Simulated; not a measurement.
According to r²SCAN in a plane-wave PAW code, Si in the trigonal phase (R-3; Si on 18f, Si on 6c) relaxes to a = 9.431 Å, c = 5.666 Å.

Electronic character: no gap, with almost no states at the Fermi level (zero-gap or semimetallic). The screened hybrid HSE06 puts the gap at 0.26 eV (a hybrid on a coarse mesh can open a false gap in a semimetal).

The bulk modulus is 86.0 GPa. The relaxed-ion elastic constants in GPa are C11 = 195, C12 = 39.4, C13 = 40.8, C14 = 8.6, C33 = 153, C44 = 70.1, C15 = -10.6. The elastic constants imply a Debye temperature near 654 K. The highest mode at Γ lies at 59.2 meV.

The first step of the workflow began from a Materials Project structure, measured or hypothetical; the Crystallography Open Database copy checked does not list it. It is not the phase usual at ambient conditions (space group No. 227). The cell was relaxed with r²SCAN under the symmetry of its start; whether a distortion lowers the energy is not shown. As this level gives no gap, shear constants depend on the k-mesh and smearing (Fermi–Dirac, 0.1 eV here).

Potentials: the later of the program's two PAW sets.
